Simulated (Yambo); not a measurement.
Given:

```
CELL_PARAMETERS angstrom
      4.24131     0.00000     0.00000
     -2.12065     3.67308     0.00000
      0.00000     0.00000    13.63963
ATOMIC_POSITIONS crystal
  Cd 0.33333 0.66667 0.49998
  Cd 0.66667 0.33333 0.99998
  I  0.00000 0.00000 0.62680
  I  0.00000 0.00000 0.12680
  I  0.66667 0.33333 0.37323
  I  0.33333 0.66667 0.87323
```

Workflow: PBEsol (Quantum ESPRESSO, PseudoDojo norm-conserving, 102 Ry, scalar-relativistic), then G0W0 in Yambo (3×3×1 Γ-centred k mesh, bands 9 to 326 and a 7 Ry block in the screening, 326 bands in G with the Bruneval-Gonze terminator, plasmon pole fitted at 27.2 eV).

### Question
Give the PBEsol and G0W0 gaps between the band edges found on this mesh, and say where the edges lie.

### Answer
Edges: Γ → Γ. PBEsol: 2.31 eV; G0W0: 3.67 eV. The mesh misses an edge: along a dense path the PBEsol gap is 2.09 eV. Nearest settings tried, and what they do to the gap: 208 bands in G: +2 meV; 208 bands in W, 208 bands in G: +23 meV; 3 Ry block (141 vectors against 459): -136 meV. Not varied: mesh. So the settings aren't converged at that level. The k mesh is coarse. Without spin-orbit coupling, band edges of such heavy elements can be off by tenths of an eV.

Geometry relaxed with PBE+D3(BJ).

This is not the ordinary phase of the substance.
